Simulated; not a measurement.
Fields on a plane of ZnGeP2 (chalcopyrite)

```
ZnGeP2
1.0
   -2.71210     2.71210     5.35473
    2.71210    -2.71210     5.35473
    2.71210     2.71210    -5.35473
Zn Ge P
2 2 4
Direct
  0.75000   0.25000   0.50000
  0.00000   0.00000   0.00000
  0.25000   0.75000   0.50000
  0.50000   0.50000   0.00000
  0.12667   0.12500   0.50167
  0.62333   0.62500   0.49833
  0.37500   0.87333   0.99833
  0.87500   0.37667   0.00167
```

The slice is a (1 0 -1) plane (indices of the conventional cell) through the point (0.375, 0.873, 0.998) (fractional), spanned by u = [101] and v = [121] in vectors of this cell: u (5.42 Å) and v (12.00 Å, at 90° to u). It covers one period; positions are fractions (u, v).

Atoms on it: P at (0.00, 0.00); P at (0.50, 0.50). Other atoms lie within 1 Å of the plane.

Level of theory: PBEsol (plane waves to 420 eV, PAW, scalar-relativistic). k mesh 9×9×9. Inside the PAW spheres the values are not all-electron values, and peaks at nuclei hang on which shells count as valence. Relaxed ZnGeP2 has the space group of a phase filed in the COD or a table of measured cells, and wasn't matched to it further. ZnGeP2 was relaxed with its symmetry unable to fall.

```
|==::::          ..==%%|
|--::..            ..--|
|....    ..            |
|        ....          |
|        ......        |
|....      ............|
|--::        ........--|
|--..          ....  ::|
|..          ....    ..|
|          ..==--..    |
|      ..::::%%%%::    |
|      ::**::::**::    |
|      ::****--::..    |
|      ..::--::..      |
|            ..        |
|                  ....|
|....              ....|
|..............      ..|
|........::----..      |
|    ..  ..--::..      |
|  ..    ......        |
|--==::..            ..|
|==@@++..          ..::|
|  ++==..        ..==++|
```
Scale: ten equal steps from 0.000 (start of ' ') to 0.093 (end of '@'), in the order ' .:-=+*#%@'. Values: density of the highest valence band (whole band, smooth part) in e/Å³. The map has 11 points along u (two characters each, u = 0 at the left) and 24 along v (v = 0 in the bottom row). 

```
|**++::::..........::%%|
|--..--++==::........--|
|..--%%@@++::::::......|
|..++@@%%==::----::....|
|..::====::::--::::....|
|......................|
|..::..................|
|..::............  ..  |
|........::::....  ....|
|......::==**--..  ....|
|......::##@@--::......|
|......::++....++::....|
|........++%%**==::::..|
|........::--....==++::|
|::::..........**@@%%--|
|----::......--##@@**--|
|----::......::--++--..|
|......................|
|............::........|
|....    ....::::......|
|::................::::|
|++::  ............--++|
|**--............::==@@|
|  ++--............--++|
```
Scale: ten equal steps from 0.000 (start of ' ') to 0.049 (end of '@'), in the order ' .:-=+*#%@'. Values: density of the lowest conduction band (whole band as if filled, smooth part) in e/Å³. The map has 11 points along u (two characters each, u = 0 at the left) and 24 along v (v = 0 in the bottom row).
